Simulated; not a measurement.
Unnamed-code input:

Unnamed-code input:
```yaml
crystal:
  lattice:
    - [3.6477748261, 0.0, 0.0]
    - [-1.8238874131, 3.1590656667, 0.0]
    - [0.0, 0.0, 5.8305456439]
  atoms:
    - { symbol: Gd, position: [0.3333333333, 0.6666666667, 0.5], spin: 7.49 }
    - { symbol: Gd, position: [0.6666666667, 0.3333333333, 0.0], spin: -7.49 }
kpoints:
  mp_grid: { grid: [13, 13, 7] }
basis: { xc_grid: 2 }
hamiltonian:
  xc: pbe
  pseudopotentials: { kind: paw }
magnetization: { spin_polarized: true }
scf:
  occupations: { method: gaussian, width: 0.1 }
relax:
  f_tol: 0.01
  max_steps: 60
  cell: { stress_tol: 0.008 }
output: { eigenvalues: true, populations: true }
```

Output (shortened):

```
Relaxation: its limit of steps is 60 (relax.max_steps)
Gd: projections on atomic orbitals take those of the free atom [Kr 4d10] 4f7 5s2 5p6 5d1 6s2, of charge +0.00 (hamiltonian.pseudopotentials.projection_atoms) …
Pseudopotentials: kind: paw
Pseudopotential: Gd, paw, valence charge 18
Functional definition: PBE
Crystal: 2 atoms, lattice volume = 67.189 Å³
Basis set: ecut = 420 eV, 1315 PW (Γ), exchange–correlation on 50×50×80 points (8 copies of the dense FFT grid, shifted against one another)
Bands: 31, of which v1, the nominal top of the filled ones, is band 18 counted from 1 (17 counted from 0)
Symmetry: 12 space group operations
Space group: P-6m2 (ITA 187), of the structure as read, at distance tolerance 4.1e-5 Å
k-points: 84 of 1183 (time reversal used)
Initial density: superposition of atomic densities (chi_scale 0.1, normalization cell)
Starting moments: Σ|m| = 14.98 μB on 2 of 2 sites
Starting magnetic order: antiferromagnet; an inversion exchanges its spin sublattices: spin-degenerate at every k-point
Initial wavefunctions: pseudopotential atomic-orbital guess
Eigensolver: davidson
Functional: x = pbe(κ = 0.804, μ = 0.2195149727645171), c = pbe(β = 0.06672455060314922)
Mixer restart at iter 1: flushing history
all-band conjugate gradients solve this SCF's bands
spin=Collinear: Kerker preconditioning applied to the charge; magnetization (m = ρ↑ − ρ↓) channel mixes plain (no charge-response kernel on spin).
SCF 1 converged in 11 iterations: F = -18664.457434 eV  dr2 = 6.23e-9
relax step   1: F+E_penalty+E_count = -18664.45743398 eV  Δ(F+E_penalty+E_count) = +0.000e0 eV  max|allowed force component| = 3.469e-17 eV/Å  Δτ_max = 0.0000 Å  P = -0.697 GPa  Ω = 67.189 Å³  (11 SCF iters, dr2 threshold 1.00e-7 eV, accepted)
density extrapolation: transplant  |δρ|_rms = 2.588e-1 e/Å³  SAD shift = 9.832e-3 e/Å³
Crystal: 2 atoms, lattice volume = 65.996 Å³
Basis set: ecut = 420 eV, 1279 PW (Γ), exchange–correlation on 50×50×80 points (8 copies of the dense FFT grid, shifted against one another)
Initial density: handed on by an earlier stage of this run
Starting moments: Σ|m| = 14.98 μB on 2 of 2 sites; this step starts from the density that it was given
Initial wavefunctions: those handed on with the density
spin=Collinear: Kerker preconditioning applied to the charge; magnetization (m = ρ↑ − ρ↓) channel mixes plain (no charge-response kernel on spin).
the search or the solves at the SCF's close seem to have found levels that the self-consistency loop had missed (the run counts 2) …
SCF 2 converged in 7 iterations: F = -18664.460776 eV  dr2 = 6.34e-8
relax step   2: F+E_penalty+E_count = -18664.46077551 eV  Δ(F+E_penalty+E_count) = -3.342e-3 eV  max|allowed force component| = 2.313e-17 eV/Å  Δτ_max = 0.0000 Å  P = -0.112 GPa  Ω = 65.996 Å³  energy of the carried Pulay correction = +2.473e-4 eV  (7 SCF …
density extrapolation: transplant  |δρ|_rms = 2.611e-1 e/Å³  SAD shift = 1.869e-3 e/Å³
Crystal: 2 atoms, lattice volume = 65.773 Å³
spin=Collinear: Kerker preconditioning applied to the charge; magnetization (m = ρ↑ − ρ↓) channel mixes plain (no charge-response kernel on spin).
SCF 3 converged in 8 iterations: F = -18664.460901 eV  dr2 = 4.22e-10
relax step   3: F+E_penalty+E_count = -18664.46090059 eV  Δ(F+E_penalty+E_count) = -1.251e-4 eV  max|allowed force component| = 4.163e-17 eV/Å  Δτ_max = 0.0000 Å  P = +0.002 GPa  Ω = 65.773 Å³  energy of the carried Pulay correction = +2.940e-4 eV  (8 SCF …
Crystal: 2 atoms, lattice volume = 65.773 Å³
Initial wavefunctions: pseudopotential atomic-orbital guess (no wavefunctions were taken with the density)
spin=Collinear: Kerker preconditioning applied to the charge; magnetization (m = ρ↑ − ρ↓) channel mixes plain (no charge-response kernel on spin).
SCF 4 converged in 9 iterations: F = -18664.460619 eV  dr2 = 2.97e-13
relax step   4: F+E_penalty+E_count = -18664.46061915 eV  Δ(F+E_penalty+E_count) = +2.814e-4 eV  max|allowed force component| = 3.701e-17 eV/Å  Δτ_max = 0.0000 Å  P = -0.001 GPa  Ω = 65.773 Å³  stress off target by 1.63e-3 GPa  SCF on the basis re-selected at …
the relaxation's final electronic state is not compared with the one that a single-point calculation of its input finds at the relaxed geometry …
SCF converged after 9 iterations
Magnetization: 0.0000 μB (18.0000 up, 18.0000 down)
Absolute magnetization: 14.8828 μB (∫|ρ↑−ρ↓|, with the PAW one-centre terms)
Spin contamination: 7.2802 ħ² per cell (⟨S²⟩ above its minimum at these occupations)
Per-site moments (μB) at R_I (Å): [(7.2570179414263745, 1.4741941135599492), (-7.257017850663234, 1.4741941135599492)]
Free energy (F): -18664.460619 eV
Harris-Foulkes:  -18664.460619 eV  (|F-HF|=3.64e-12)
Internal energy: -18664.444942 eV  (E = F + TS)
E sigma→0 (E₀):  -18664.452781 eV
Entropy (-TS):   -0.015677 eV (-7.838 meV/atom)
Fermi energy:    12.295232 eV
--- Per-component energies (eV) ---
  E_band       = -58.199529
  E_kinetic    = 804.080330
  E_local      = -4227.830467  (includes V_loc(G=0)·N_el)
  E_nonlocal   = 581.111060
  E_hartree    = 1748.921827
  E_xc         = -465.261020
  E_vxc        = -504.229914  (∫ρ·V_xc dr)
  E_paw        = -12899.928724  (= ΣΔE_a)
  E_vpaw       = -209.174218  (= ΣTr[D̂ρ^β])
  E_aug_tail   = 0.000000  (compensation charges beyond the density's cutoff)
  E_ewald      = -4205.537948
  E_smearing   = -0.015677  (= −TS)
  E_closure    = 0.000000  (closes the sum)
  Σ components = -18664.460619   (vs F -18664.460619, Δ=0.00e0)
--- Forces (eV/Å), atoms counted from 1 ---
  atom   1  Gd     0.00000000     0.00000000     0.00000000
  atom   2  Gd     0.00000000     0.00000000     0.00000000
  max |Σ_I F_I| component: 0.00e0 eV/Å
--- Stress (GPa, compression-positive) ---
       -0.001102       0.000000       0.000000
        0.000000      -0.001102       0.000000
        0.000000       0.000000      -0.001631
  P = ⅓ Tr σ = -0.0013 GPa (-0.013 kbar)
  The stress holds the Pulay correction. Without it, at fixed plane waves, as pw.x and ABINIT print it: P = -0.0352 GPa
  The stress includes an estimate of the error left by incomplete SCF convergence (largest component 0.0000 GPa).
--- Band table (eV; the first three rows and the last of 168) ---
  k-point 0 ↑: bands = ["-32.7884", "-29.6419", "-10.2888", "-9.9737", "-9.9737", "-7.8593", "-7.5551", "-7.5551", "7.6188", "7.6795", "7.7406", "7.7406", "7.7579", "7.7781", "7.7781", "7.7856", "10.3573", "12.7578", "12.8027", "12.8937", "12.8937", …
  k-point 1 ↑: bands = ["-32.7883", "-29.6420", "-10.2783", "-9.9735", "-9.9735", "-7.8764", "-7.5554", "-7.5554", "7.6319", "7.7411", "7.7411", "7.7566", "7.7781", "7.7781", "7.7856", "7.8101", "10.3099", "12.7293", "12.7901", "12.8963", "12.8963", …
  k-point 2 ↑: bands = ["-32.7882", "-29.6423", "-10.2543", "-9.9730", "-9.9730", "-7.9152", "-7.5561", "-7.5561", "7.6358", "7.7422", "7.7422", "7.7538", "7.7781", "7.7781", "7.7856", "8.2067", "10.1016", "12.6148", "12.7764", "12.9060", "12.9060", …
  k-point 83 ↓: bands = ["-32.7438", "-29.5869", "-10.3827", "-10.2997", "-10.1642", "-8.0190", "-7.9292", "-7.8056", "7.6648", "7.7323", "7.7424", "7.7444", "7.7572", "7.7578", "7.8070", "11.5857", "11.6409", "12.0130", "12.2274", "12.4903", "12.8956", …
  band table: 31 of 31 bands, residual norms ≤ 1.0e-3 eV
--- Relaxed structure (3 steps of the walk, 3 accepted, 1 SCFs on fresh bases) ---
  F+E_penalty+E_count = -18664.46061915 eV   max|allowed force component| = 3.701e-17 eV/Å   (the final SCF, on the basis selected at the relaxed cell)
to start a new deck from the relaxed geometry:
  cell:  # Å, volume = 65.7729 Å³
    - [3.6190319510257125, 2.8640124982674365e-11, 0.0]
    - [-1.8095159755376593, 3.134173606681508, 0.0]
    - [0.0, 0.0, 5.798716057249723]
  atoms:
    - { symbol: Gd, position: [0.3333333333333333, 0.6666666666666666, 0.5] }
    - { symbol: Gd, position: [0.6666666666666666, 0.33333333333333326, 0.0] }
--- Löwdin populations: 2 sites ---
  site symbol       q [e]    m [muB]
     0     Gd     17.9665     7.4865
     1     Gd     17.9665    -7.4865
  spilling = 0.001862 (of n_electrons = 36.000000)
```

Cost: very roughly 2.8 core-minutes on shared cores.

Space group P6_3/mmc (hcp (Mg type)). The PBE relaxation kept the symmetry of its start, as lowered by the spin order. The runs shown start from the moments given; the last run of the workflow is antiferromagnetic, chosen from 5 collinear starts compared on coarse meshes (ties went to the first, and starts can fall back to one state), not a proven ground state. Textbook magnetic order: ferromagnetic. The 4f shell is in the valence, and the state reached may lie above the lowest one. No Hubbard U is applied. Point labels and valley counts follow the cell and symmetry of the run, lower than the named group. Spin–orbit coupling is left out wherever it is not named.

Potentials: the later of the program's two PAW sets.

The unnamed code is a plane-wave DFT program.
